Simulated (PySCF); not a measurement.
A molecule has these computed properties:

```
Property                                                                                             Value
----------------------------------------------------------------------------------------------  ----------
highest occupied level (PBE/def2-TZVP, PySCF; gas phase, geometry B3LYP-D3(BJ)/def2-SVP)          -5.37 eV
orbital gap (ωB97X/def2-TZVP, PySCF; gas phase, geometry B3LYP-D3(BJ)/def2-SVP)                   10.21 eV
dipole moment (PBE/def2-TZVP, PySCF; gas phase, geometry B3LYP-D3(BJ)/def2-SVP)                     1.54 D
mean static polarisability (PBE/def2-TZVP, PySCF; gas phase, geometry B3LYP-D3(BJ)/def2-SVP)    83.7 bohr³
highest occupied level (ωB97X/def2-TZVP, PySCF; gas phase, geometry B3LYP-D3(BJ)/def2-SVP)        -8.82 eV
dipole moment (ωB97X/def2-TZVP, PySCF; gas phase, geometry B3LYP-D3(BJ)/def2-SVP)                   1.94 D
orbital gap (PBE/def2-TZVP, PySCF; gas phase, geometry B3LYP-D3(BJ)/def2-SVP)                      3.39 eV
mean static polarisability (ωB97X/def2-TZVP, PySCF; gas phase, geometry B3LYP-D3(BJ)/def2-SVP)  80.1 bohr³
```

**Question.** Identify it.
A) C4H4F2O2 (SMILES COC(=O)/C(F)=C/F)
B) CH5BrO3Si (SMILES CO[Si](O)(O)Br)
C) C2H3BF2O2 (SMILES CC(=O)OB(F)F)
D) CH5Ge2N (SMILES [CH]1=[N][GeH2][GeH2]1)

**Answer.** D, CH5Ge2N (SMILES [CH]1=[N][GeH2][GeH2]1). The others differ: C2H3BF2O2 (SMILES CC(=O)OB(F)F) has orbital gap 5.12 eV (PBE/def2-TZVP, PySCF; gas phase, geometry ωB97X-D3(BJ)/def2-SVP) and highest occupied level -6.95 eV (PBE/def2-TZVP, PySCF; gas phase, geometry ωB97X-D3(BJ)/def2-SVP); CH5BrO3Si (SMILES CO[Si](O)(O)Br) has orbital gap 6.23 eV (PBE/def2-TZVP, PySCF; gas phase, geometry PBE-D3(BJ)/def2-SVP) and highest occupied level -6.99 eV (PBE/def2-TZVP, PySCF; gas phase, geometry PBE-D3(BJ)/def2-SVP); C4H4F2O2 (SMILES COC(=O)/C(F)=C/F) has orbital gap 4.18 eV (PBE/def2-TZVP, PySCF) and highest occupied level -6.55 eV (PBE/def2-TZVP, PySCF).
